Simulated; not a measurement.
MoSe₂:
Space group P6₃/mmc (No. 194); a = 3.3077 Å, b = 3.3077 Å, c = 13.1688 Å, α = 90.00°, β = 90.00°, γ = 120.00°

```tsv
atom	site	symmetry	x	y	z
Mo	2d	-6m2	0.6667	0.3333	0.2500
Se	4f	3m.	0.3333	0.6667	0.1243
```

Relaxed with r²SCAN+D4.

Question: Decompose the optical modes at the zone centre into irreducible representations, and say which are infrared and Raman allowed.

Answer: Point group 6/mmm: Γ_opt = A1g + A2u + 2B1g + B2u + E1g + E1u + 2E2g + E2u. Infrared: A2u, E1u. Raman: A1g, E1g, E2g.

Question: Assign frequencies (DFPT, plane-wave PAW r²SCAN+D4; without the LO–TO term).

Answer: E2g 23, B1g 41, E2u 168, E1g 170, B2u 244, A1g 248, E2g 287, E1u 287, A2u 353, B1g 355 cm⁻¹.

Subscripts of B labels follow the axes of the standard setting.

Space group P6_3/mmc. Symmetry was held in the r²SCAN+D4 relaxation. No spin polarisation was allowed.

Potentials: the later of the program's two PAW sets.
